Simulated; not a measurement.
An elastic tensor (GPa, Voigt order, standard axes) from PBEsol in a plane-wave PAW code:

```csv
,1,2,3,4,5,6
1,354,92.2,130,45.7,0.0,0.0
2,92.2,354,130,-45.7,0.0,0.0
3,130,130,364,0.0,0.0,0.0
4,45.7,-45.7,0.0,109,0.0,0.0
5,0.0,0.0,0.0,0.0,109,45.7
6,0.0,0.0,0.0,0.0,45.7,131
```

Which of these materials gives this?
A. Ti2C, R-3m (Ti on 6c, C on 3b)
B. Ti2O, anti-CdI2 type
C. IrRh, R-3m (Ir on 3a, Rh on 3b)
D. CsGeI3, R3m (I on 9b, Cs on 3a, Ge on 3a)

B, Ti2O, anti-CdI2 type

Space group P-3m1 (anti-CdI2 type). The first step of the workflow began from a Materials Project structure, measured or hypothetical; the Crystallography Open Database files this formula in space group No. 164, but the cells were not matched. Whether it is the stable phase at ambient conditions was not checked. The PBEsol relaxation kept the symmetry of its start; of distortions, only those at the zone centre were tested. The run is not spin-polarised. As this level gives no gap, shear constants depend on the k-mesh and smearing (Fermi–Dirac, 0.1 eV here).

Potentials: the later of the program's two PAW sets.
